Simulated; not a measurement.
Consider the following.

AlAs:
```
CELL_PARAMETERS angstrom
      0.00000     2.83821     2.83821
      2.83821     0.00000     2.83821
      2.83821     2.83821     0.00000
ATOMIC_POSITIONS crystal
  Al 0.00000 0.00000 0.00000
  As 0.25000 0.25000 0.25000
```

This is the r²SCAN-relaxed structure.

Question: All from r²SCAN in a plane-wave PAW code, unless another level is named. Estimate the smallest direct gap on the standard path.

Answer: 2.63 eV.

Question: Predict the valence-band maximum.

Answer: at Γ.

Question: And the conduction-band minimum?

Answer: at X (3 equivalent valleys).

Space group F-43m (zinc blende). Symmetry was held in the r²SCAN relaxation. Spin–orbit coupling is left out wherever it is not named.

Potentials: the earlier of the program's two PAW sets.
